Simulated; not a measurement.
ZnO:
```cif
data_O4Zn4
_chemical_formula_sum 'Zn4 O4'
_space_group_name_H-M_alt 'Fm-3m'
_space_group_IT_number 225
_space_group_name_Hall '-F 4 2 3'
_cell_length_a 4.26501
_cell_length_b 4.26501
_cell_length_c 4.26501
_cell_angle_alpha 90.000
_cell_angle_beta 90.000
_cell_angle_gamma 90.000
loop_
_atom_site_label
_atom_site_type_symbol
_atom_site_symmetry_multiplicity
_atom_site_Wyckoff_symbol
_atom_site_fract_x
_atom_site_fract_y
_atom_site_fract_z
_atom_site_occupancy
Zn1 Zn 4 b 0.50000 0.50000 0.50000 1
O1 O 4 a 0.00000 0.00000 0.00000 1
```
(The calculation used a cell of 2 atoms; values per cell refer to that cell.)

Relaxed with PBEsol. Independent-particle spectrum: no excitons, no local fields, no scissors shift; 0.1 eV broadening; ε₁ of the summed bands alone.

### Question
Tabulate the dielectric function from DFT-PBEsol with PAW potentials.

### Answer


```
E (eV)  ε₁ xx  ε₂ xx
------  -----  -----
0.0      5.31   0.00
0.5      5.34   0.00
1.0      5.45   0.00
1.5      5.66   0.00
2.0      6.09   0.00
2.5      6.92   0.90
3.0      6.64   1.67
3.5      6.42   2.18
4.0      6.21   2.61
4.5      6.06   3.01
5.0      6.14   3.54
5.5      4.63   5.22
6.0      3.71   4.05
6.5      4.03   3.33
7.0      6.28   3.39
7.5      2.11   8.55
8.0      0.03   4.77
8.5      1.13   3.05
9.0      1.74   3.03
9.5      2.16   3.33
10.0     1.53   3.62
10.5     1.13   2.93
11.0     1.84   2.45
11.5     2.56   2.80
12.0     2.22   3.92
```

### Question
From ε at 3.8 eV (xx: 6.29 + 2.44i), find n, k, the normal reflectivity and the absorption coefficient.

### Answer
n = 2.55, k = 0.478, R = 21 %, α = 2kE/ħc = 180000 cm⁻¹.

With all bands, ε∞ without local fields is 5.53. DFPT, with local fields, gives 5.43.

This is a known high-pressure phase of the composition, computed here at zero pressure and temperature. The PBEsol relaxation kept the symmetry of its start; its stability against distortions is not shown here.

Potentials: the earlier of the program's two PAW sets. The files were generated under PBE; for other functionals the program regenerates the frozen cores, and for LDA and PBEsol the local potential too.
